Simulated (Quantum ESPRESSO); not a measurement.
CsCdBrCl₂, space group P4/mmm (No. 123):

```yaml
crystal:
  lattice:
    - [5.59209, 0.00000, 0.00000]
    - [0.00000, 5.34215, 0.00000]
    - [0.00000, 0.00000, 5.34215]
  atoms:
    - { symbol: Cs, position: [0.00000, 0.00000, 0.00000] }
    - { symbol: Cd, position: [0.50000, 0.50000, 0.50000] }
    - { symbol: Br, position: [0.00000, 0.50000, 0.50000] }
    - { symbol: Cl, position: [0.50000, 0.00000, 0.50000] }
    - { symbol: Cl, position: [0.50000, 0.50000, 0.00000] }
```
The cell was made here from a computed Materials Project entry: one of 3 Cl replaced by Br, cell and atoms relaxed (PBE without dispersion, pw.x of a modified build of Quantum ESPRESSO, symmetry kept). The parent is CsCdCl3 in Pm-3m; whether this form has been observed was not checked. The swapped cell is a model, not a known phase. Stability against distortions was not tested.

| site | Wyckoff letter | site symmetry |
|---|---|---|
| Cs | a | 4/mmm |
| Cd | d | 4/mmm |
| Br | c | 4/mmm |
| Cl | e | mmm |

Cores are frozen. Against all-electron runs on small test molecules, this scheme's |Vzz| missed by −5 % on Br, −3 to −9 % on Cl. Cs, Cd had no test against all-electron runs. Spin–orbit coupling is left out, a limit on Cs.

### Question
Where does symmetry force the field gradient to vanish or to be axial, and what does PBE PAW (JTH datasets; density from pw.x of Quantum ESPRESSO, gradients reconstructed from it by a script) give?

### Answer
```
site                                by symmetry  Vzz (a.u.)   η_Q
----  -----------------------------------------  ----------  ----
Cs    axial, η = 0 (an axis of order 3 or more)       0.065  0.00
Cd    axial, η = 0 (an axis of order 3 or more)       0.057  0.00
Br    axial, η = 0 (an axis of order 3 or more)       3.025  0.00
Cl                                    η is free       1.512  0.04
```
